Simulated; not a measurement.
**How far is this GaSb2 from the hull?**

The calculation used an electronic-structure code, DFT PBE, scalar-relativistic, plane waves, PAW. All cells share a 420 eV cutoff and Γ-centred k meshes spaced at most about 0.3 Å⁻¹ (about 0.25 or finer for metals, 2π included). No spin polarisation.

The zero of energy is the elements' standard structures at the same level; no fitted shifts are applied.

These are static total energies at zero pressure. Weakly bound directions are ill-defined at this level, which has no dispersion term (GaSb2 P6_3/mmc). Spin–orbit coupling, which can matter for Sb, is left out.

The competitors are the elements and 3 reference phases of this chemical system (from databases or known types: Ga3Sb, GaSb, GaSb3), relaxed at the same level; other known phases may be missing.

The candidate was reached from: VS2 type (P6_3/mmc).

```yaml
crystal:
  lattice:
    - [3.43625, 0.00000, 0.00000]
    - [-1.71812, 2.97588, 0.00000]
    - [0.00000, 0.00000, 23.91888]
  atoms:
    - { symbol: Ga, position: [0.00000, 0.00000, 0.00000] }
    - { symbol: Ga, position: [0.00000, 0.00000, 0.50000] }
    - { symbol: Sb, position: [0.33333, 0.66667, 0.91173] }
    - { symbol: Sb, position: [0.33333, 0.66667, 0.58827] }
    - { symbol: Sb, position: [0.66667, 0.33333, 0.08826] }
    - { symbol: Sb, position: [0.66667, 0.33333, 0.41174] }
```

**Question.** Into what would it decompose?

**Answer.** Its formation energy is 0.206 eV/atom. The lowest competing mixture at this composition is this:

```tsv
phase	space group	source	share of atoms	ΔE_f (eV/atom)
Sb	-	element	0.3333	-0.0015
GaSb	F-43m (No. 216)	COD	0.6667	-0.166
```

The lowest database cell of Sb (-0.0015) lies slightly below the reference, hence the non-zero entry.

The mixture lies at -0.111 eV/atom, and the candidate lies 0.32 eV/atom above it. The candidate matches no cell in the subsets of the Crystallography Open Database and the Materials Project at hand. The margin is far too high for a likely synthesis.
